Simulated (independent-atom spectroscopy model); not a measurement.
Cs₂Ti₄O₉: X-ray fluorescence

Material: Cs₂Ti₄O₉, density 4.435 g/cm³ (from a DFT-relaxed cell). Calculated with the Sherman equation for a thick sample under monochromatic light: primary fluorescence only, ideal detector. Only a fixed set of main lines is modelled (Kα, Kβ; from Sc Lℓ, Lη, Lα, Lβ1-4,6,15, Lγ1-3; from Gd Mα and Mβ, which are rough), and Siegbahn partners within 80 eV are merged at their weighted mean. Lines under 1 keV or 0.3 % are left out.

Conditions: 17.479 keV photons, incidence 90°, take-off 30° from the surface.

| energy (keV) | assignment | relative intensity | depth (μm) |
| --- | --- | --- | --- |
| 3.795 | Cs Lℓ | 1.1 | 3.8 |
| 4.142 | Cs Lη | 0.57 | 4.7 |
| 4.285 | Cs Lα1,2 | 37.6 | 5.1 |
| 4.509 | Ti Kα1,2 | 100.0 | 5.8 |
| 4.620 | Cs Lβ1 | 26.5 | 6.1 |
| 4.690 | Cs Lβ3,4 | 16.7 | 6.3 |
| 4.781 | Cs Lβ6 | 0.42 | 6.6 |
| 4.932 | Ti Kβ1,3 | 16.2 | 7.2 |
| 4.935 | Cs Lβ2,15 | 8.1 | 7.2 |
| 5.281 | Cs Lγ1 | 1.6 | 2.3 |
| 5.549 | Cs Lγ2,3 | 1.3 | 2.2 |

The depth is the 1/e sampling depth of each line in this geometry.

No peak is listed for O: its lines are not excited, lie outside the range or fall under the cut.
